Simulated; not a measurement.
As:
```xyz
4
Lattice="3.6205 0.0000 0.0000 0.0000 4.7725 0.0000 0.0000 0.0000 31.0000" Properties=species:S:1:pos:R:3 pbc="T T F"
As     0.0000     4.4157    16.6797
As     1.8102     2.0295    14.3203
As     1.8102     2.7430    16.6797
As     0.0000     0.3567    14.3203
```
Free-standing layer in the xy plane with vacuum along z and no interaction between images.

In-plane strain on the r²SCAN+D4-relaxed layer, atoms relaxed; r²SCAN+D4 in a plane-wave PAW code. Band edges on the k-mesh, from the upper vacuum level. Strained cells keep their symmetry and size, so buckling under compression is not allowed; words on stability below refer to the unstrained layer.

```tsv
strain x / y (%)	ΔE (meV/atom)	tension xx (N/m)	tension yy (N/m)	thickness (Å)	VBM (eV)	CBM (eV)
-2 / -2	8.2	-2.19	-1.03	2.37	-4.72	-3.95
-1 / 0	1.1	-0.80	-0.21	2.36	-4.91	-3.88
0 / -1	0.3	-0.22	-0.25	2.36	-4.85	-3.85
0 / 0	0.0	0.00	0.00	2.36	-4.92	-3.83
0 / 1	0.3	0.20	0.23	2.35	-4.96	-3.82
1 / 0	…	…	…	…	…	…
2 / 2	…	…	…	…	…	…
```

Q: Complete the blanks.

A: 
- 1 / 0, ΔE (meV/atom): 1.0
- 1 / 0, tension xx (N/m): 0.74
- 1 / 0, tension yy (N/m): 0.20
- 1 / 0, thickness (Å): 2.36
- 1 / 0, VBM (eV): -4.94
- 1 / 0, CBM (eV): -3.79
- 2 / 2, ΔE (meV/atom): 7.2
- 2 / 2, tension xx (N/m): 1.75
- 2 / 2, tension yy (N/m): 0.77
- 2 / 2, thickness (Å): 2.34
- 2 / 2, VBM (eV): -5.02
- 2 / 2, CBM (eV): -3.72

Space group Pmna (puckered, black-phosphorus-type; centrosymmetric, so not polar). The layer was typed in or built on a layer type; whether it exists free-standing was not checked. The r²SCAN+D4 relaxation kept the symmetry of its start; its stability against distortions is not shown here. Spin–orbit coupling is left out wherever it is not named.

Potentials: the later of the program's two PAW sets.

Edges and masses are those of Kohn–Sham bands, whose gap is no quasiparticle gap.
